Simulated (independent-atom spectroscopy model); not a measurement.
Peak areas are calculated for a homogeneous solid (computed cross sections, dipole angular factors, TPP-2M paths, tabulated binding energies of the elements, no chemical shifts). The TPP-2M gap parameter is set to 0, which shortens the paths if the solid is an insulator. Listed are full shells bound by more than 14 eV, with kinetic energy above 150 eV and area above 1 % of the strongest (a doublet is listed only if both partners pass the cuts on binding and kinetic energy, and then whole if its stronger partner passes 1 %); Auger lines and the 2s levels of N, O and F are left out, and shallow levels are bands in real solids. Conditions: photon energy 1486.7 eV, 60° between source and analyser; density 7.377 g/cm³.

Q: Which composition gives this spectrum?

| binding energy (eV) | relative intensity |
| --- | --- |
| 16.8 | 1.6 |
| 16.9 | 13.3 |
| 17.7 | 9.3 |
| 19.3 | 0.78 |
| 73.5 | 24.2 |
| 102.5 | 12.2 |
| 105.3 | 8.4 |
| 122.9 | 7.3 |
| 196.0 | 8.9 |
| 205.8 | 4.3 |
| 274.7 | 3.5 |
| 443.9 | 100.0 |
| 451.4 | 68.8 |
| 665.3 | 59.0 |
| 703.2 | 28.0 |
| 827.2 | 18.5 |
| 836.0 | 49.0 |
| 853.0 | 33.2 |
| 1128.0 | 14.8 |
| 1209.0 | 5.7 |

In this model the signal per atom, relative to the largest, is 1.00 for the peak at 836.0, 0.681 for the peak at 443.9.

A. La₂In
B. LaIn₃
C. La₃In
D. LaIn

A: B. Assignments: 16.8 La 5p3/2, 16.9 In 4d5/2, 17.7 In 4d3/2, 19.3 La 5p1/2, 73.5 In 4p, 102.5 La 4d5/2, 105.3 La 4d3/2, 122.9 In 4s, 196.0 La 4p3/2, 205.8 La 4p1/2, 274.7 La 4s, 443.9 In 3d5/2, 451.4 In 3d3/2, 665.3 In 3p3/2, 703.2 In 3p1/2, 827.2 In 3s, 836.0 La 3d5/2, 853.0 La 3d3/2, 1128.0 La 3p3/2, 1209.0 La 3p1/2. Intensity over signal per atom gives La 49.0/1.00 ≈ 49, In 100.0/0.681 ≈ 150, in the ratio 1 : 3.
